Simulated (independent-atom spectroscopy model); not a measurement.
NbAlFe: electron backscattering and penetration

Material: NbAlFe, density 6.73 g/cm³ (from a DFT-relaxed cell). Monte Carlo simulation with 6000 electron tracks, free-atom Dirac elastic cross sections and the Joy-Luo stopping power; no straggling, secondaries or channelling.

Input settings:

```yaml
task: "sem"
elements: ["Nb", "Al", "Fe"]
counts: [1, 1, 1]
density: 6.73   # g/cm^3
beam_energy: [2, 3, 15]   # keV
tilt: 70   # deg
```

Beam tilt 70° from the normal.

```
beam (keV)  backscatter coefficient  mean exit energy / beam energy  depth holding 99 % of tracks (nm)  median deposition depth (nm)  radius holding 90 % of exits (nm)
         2                     0.55                            0.76                                 31                           6.5                                 20
         3                     0.57                            0.77                                 57                            12                                 37
        15                     0.59                            0.82                                730                           180                                450
```

Run: 0.51 s of CPU time on 1 thread of Intel(R) Xeon(R) Processor @ 2.60GHz (shared host), peak memory 0.87 GiB.
